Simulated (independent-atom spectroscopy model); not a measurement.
**Angle-resolved photoemission from 2 nm WSe₂ on GaN**

Model calculation of the angle-resolved photoelectron peak ratio of a uniform film on a substrate, with effective attenuation lengths from TPP-2M inelastic mean free paths (nominal band gaps) corrected for elastic scattering by the single-scattering albedo, Dirac-Hartree-Slater cross sections, magic-angle geometry in the dipole approximation. Angles are from the surface normal. Film WSe₂ (9.05 g/cm³) on GaN (6.15 g/cm³), photon energy 9251.7 eV, peaks W 3p3/2 (film) and Ga 2s (substrate).

Attenuation lengths: 7.78 nm for the film peak in the film, 8.76 nm for the substrate peak in the film and 9.61 nm in the substrate.

The ratio is R = R∞·[1 − exp(−d/(L_f cos θ))]/exp(−d/(L_s cos θ)), with L_f and L_s the first two lengths and R∞ = 1.178 the ratio of the bulk signals, which holds the third.

| emission angle (°) | film/substrate ratio |
| --- | --- |
| 0 | 0.335 |
| 10 | 0.341 |
| 20 | 0.359 |
| 30 | 0.394 |
| 40 | 0.452 |
| 45 | 0.496 |
| 50 | 0.554 |
| 55 | 0.633 |
